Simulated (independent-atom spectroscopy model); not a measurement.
Calculated thin-foil intensities (RBEB ionisation, xraylib yields and rates) for an ideal detector. Only a fixed set of main lines is modelled (Kα, Kβ; from Sc Lℓ, Lη, Lα, Lβ1-4,6,15, Lγ1-3; from Gd Mα and Mβ, which are rough), and Siegbahn partners within 80 eV are merged at their weighted mean. Lines under 0.5 % are left out. Conditions: 60 keV beam, spectrum up to 20 keV.

Task: Which composition gives this spectrum?

```
energy (keV)  relative intensity
       2.307                43.6
       2.422               100.0
       2.464                 2.7
       2.525                50.7
       3.335                 1.5
       3.606                0.50
       3.768                39.6
       4.029                17.7
       4.101                 7.2
       4.302                 5.3
       4.572                 2.4
       4.829                 1.5
       9.419                 2.2
      10.731                 4.2
      10.839                37.1
      12.480                0.55
      12.691                 1.7
      12.976                 8.0
      13.024                13.3
      13.211                 1.8
      15.248                 2.8
      15.709                0.52
```

In this model the signal per atom, relative to the largest, is 0.581 for the peak at 2.307, 1.00 for the peak at 2.422, 0.527 for the peak at 3.768.

A. Bi₂Te₂S₅
B. Bi₄Te₃S₃
C. Bi₂Te₂S
D. Bi₃Te₂S

Result: B. Assignments: 2.307 S Kα1,2, 2.422 Bi Mα1,2, 2.464 S Kβ1,3, 2.525 Bi Mβ, 3.335 Te Lℓ, 3.606 Te Lη, 3.768 Te Lα1,2, 4.029 Te Lβ1, 4.101 Te Lβ3,4, 4.302 Te Lβ2,15, 4.572 Te Lγ1, 4.829 Te Lγ2,3, 9.419 Bi Lℓ, 10.731 Bi Lα2, 10.839 Bi Lα1, 12.480 Bi Lβ6, 12.691 Bi Lβ4, 12.976 Bi Lβ2,15, 13.024 Bi Lβ1, 13.211 Bi Lβ3, 15.248 Bi Lγ1, 15.709 Bi Lγ3. Intensity over signal per atom gives S 43.6/0.581 ≈ 75, Bi 100.0/1.00 ≈ 100, Te 39.6/0.527 ≈ 75, in the ratio 3 : 4 : 3.
